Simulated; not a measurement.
Sn:
```
CELL_PARAMETERS angstrom
     -1.86663     1.86663     1.86663
      1.86663    -1.86663     1.86663
      1.86663     1.86663    -1.86663
ATOMIC_POSITIONS crystal
  Sn 0.00000 0.00000 0.00000
```

Relaxed with PBEsol.

Task: List the phonon frequencies at the special points (DFPT on a 5×5×5 q-mesh, Fourier-interpolated; plane-wave PAW PBEsol).

Result: In cm⁻¹.

```tsv
q	frequencies
Γ	0 0 0
H	92 92 92
N	19 46 104
P	84 84 84
```

Space group Im-3m (bcc (W type)). The workflow started from a Materials Project entry (that database holds measured and hypothetical structures alike); the Crystallography Open Database copy checked does not list it. It is not the phase usual at ambient conditions (space group No. 141). The PBEsol relaxation kept the symmetry of its start. At this level the phase is mechanically unstable. As this level gives no gap, phonon frequencies hold no LO–TO term and depend on the k-mesh and smearing (Fermi–Dirac, 0.1 eV here). Spin–orbit coupling is left out wherever it is not named.

Potentials: the earlier of the program's two PAW sets. The files were generated under PBE; for other functionals the program regenerates the frozen cores, and for LDA and PBEsol the local potential too.
